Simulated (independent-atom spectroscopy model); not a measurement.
## X-ray reflectivity of Hf / ZrO₂ / Si

Simulated: specular X-ray reflectivity by Parratt recursion with Névot-Croce roughness and Henke factors; no beam divergence or background; θ is the grazing angle of incidence, not 2θ. Photon energy 17479.3 eV; layers from the top.

```tsv
layer	density (g/cm³)	thickness (nm)	roughness of its top (nm)
Hf	12.37	33.8	0.56
ZrO₂	4.92	29.6	0.57
Si	2.33	substrate	0.93
```

| θ (°) | log₁₀ R |
| --- | --- |
| 0.06 | -0.02 |
| 0.07 | -0.03 |
| 0.08 | -0.03 |
| 0.09 | -0.04 |
| 0.1 | -0.04 |
| 0.11 | -0.05 |
| 0.12 | -0.06 |
| 0.13 | -0.06 |
| 0.14 | -0.07 |
| 0.15 | -0.08 |
| 0.16 | -0.09 |
| 0.17 | -0.11 |
| 0.18 | -0.13 |
| 0.19 | -0.16 |
| 0.2 | -0.22 |
| 0.21 | -0.36 |
| 0.22 | -0.59 |
| 0.23 | -0.73 |
| 0.24 | -1.05 |
| 0.25 | -1.07 |
| 0.26 | -1.09 |
| 0.27 | -1.40 |
| 0.28 | -1.61 |
| 0.29 | -1.48 |
| 0.3 | -1.42 |
| 0.31 | -1.75 |
| 0.32 | -2.08 |
| 0.33 | -1.86 |
| 0.34 | -1.79 |
| 0.35 | -1.84 |
| 0.36 | -2.20 |
| 0.37 | -2.53 |
| 0.38 | -2.13 |
| 0.39 | -2.07 |
| 0.4 | -2.21 |
| 0.41 | -2.49 |
| 0.42 | -2.88 |
| 0.43 | -2.52 |
| 0.44 | -2.31 |
| 0.45 | -2.44 |
| 0.46 | -2.77 |
| 0.47 | -3.08 |
| 0.48 | -2.99 |
| 0.49 | -2.66 |
| 0.5 | -2.60 |
| 0.51 | -2.88 |
| 0.52 | -3.33 |
| 0.53 | -3.34 |
| 0.54 | -3.07 |
| 0.55 | -2.89 |

The reflectivity stays below one half from 0.21° on. Away from its ends the grid shows 6 minima deeper than 0.02 in log₁₀ R, and log₁₀ R is -2.9 at 0.55°. Above the critical angle this step would barely resolve the fastest fringes.
